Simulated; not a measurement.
Property card for Co$_{2}$Sn$_{3}$Te$_{3}$

Co2Sn3Te3:
```
Co2Sn3Te3
1.0
    6.46476     3.73243     5.26845
   -6.46476     3.73243     5.26845
    0.00000    -7.46486     5.26845
Co Sn Te
8 12 12
Direct
  0.24485   0.74551   0.24834
  0.75515   0.25449   0.75166
  0.24834   0.24485   0.74551
  0.75166   0.75515   0.25449
  0.74551   0.24834   0.24485
  0.25449   0.75166   0.75515
  0.74782   0.74782   0.74782
  0.25218   0.25218   0.25218
  0.68018   0.00252   0.83431
  0.31982   0.99748   0.16569
  0.83431   0.68018   0.00252
  0.16569   0.31982   0.99748
  0.00252   0.83431   0.68018
  0.99748   0.16569   0.31982
  0.17974   0.49909   0.66614
  0.82026   0.50091   0.33386
  0.66614   0.17974   0.49909
  0.33386   0.82026   0.50091
  0.49909   0.66614   0.17974
  0.50091   0.33386   0.82026
  0.16017   0.49650   0.34567
  0.83983   0.50350   0.65433
  0.34567   0.16017   0.49650
  0.65433   0.83983   0.50350
  0.49650   0.34567   0.16017
  0.50350   0.65433   0.83983
  0.66073   0.99956   0.15444
  0.33927   0.00044   0.84556
  0.15444   0.66073   0.99956
  0.84556   0.33927   0.00044
  0.99956   0.15444   0.66073
  0.00044   0.84556   0.33927
```

Space group R-3 (No. 148); conventional cell a = b = 12.930 Å, c = 15.805 Å, α = β = 90.00°, γ = 120.00°.

Method: plane-wave PAW r²SCAN. Structure relaxed to zero pressure with the same functional. Other levels are named where they apply.

Cell and energy:

```yaml
volume_per_atom: 23.84 Å³
density: 7.46 g/cm³
Formation energy from the elements (no fitted shifts): -0.21 eV/atom
```

Electronic structure:

```yaml
band_gap: 0.73 eV (smallest direct gap 0.74 eV)
valence_band_maximum: at Γ
conduction_band_minimum: off the standard path, at k = (-0.042, -0.005, 0.083) in fractions of the reciprocal vectors
```

The workflow started from a Materials Project entry (that database holds measured and hypothetical structures alike); the Crystallography Open Database copy checked does not list it. Its standing as an ambient phase is unchecked. The r²SCAN relaxation kept the symmetry of its start; its stability against distortions is not shown here. The run is not spin-polarised. The references are the lowest solids computed at this level, not always the standard phases. Scalar-relativistic: spin–orbit coupling is off unless named, which matters more the heavier the elements.

Potentials: the later of the program's two PAW sets.
